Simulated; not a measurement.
AuPt$_{2}$:
```
AuPt2
1.0
    4.57932     0.00000     0.00000
   -2.28966     3.96581     0.00000
    0.00000     0.00000    26.00000
Au Pt
1 2
Direct
  0.00000   0.00000   0.50000
  0.33333   0.66667   0.50000
  0.66667   0.33333   0.50000
```
The layer is periodic in x and y and isolated along z.

Relaxed with PBE. Special points in fractions of this cell's reciprocal vectors: Γ (0.000, 0.000, 0.000); M (0.500, 0.000, 0.000); K (0.333, 0.333, 0.000).

Problem. List the band energies nearest the Fermi level at these points for DFT-PBE with PAW potentials.

Solution. In eV from the Fermi level; about four levels below and three above (degenerate sets whole), none deeper than 8.9 eV; … stands for higher levels left out; points with the same levels are listed once.

| k | below | above |
|---|---|---|
| Γ | -2.29 -2.29 -1.04 -0.21 | 0.09 0.09 1.76 |
| M | -0.67 -0.65 -0.45 -0.21 | 0.27 1.07 2.74 |
| K | -0.64 -0.64 -0.46 -0.46 -0.05 | 0.25 6.30 … |

Space group P6/mmm. The layer was typed in or built on a layer type; whether it exists free-standing was not checked. It is flat by the symmetry kept. Symmetry was held in the PBE relaxation; whether a distortion lowers the energy is not shown. No spin polarisation was allowed. Spin–orbit coupling is left out wherever it is not named.

Potentials: the later of the program's two PAW sets.
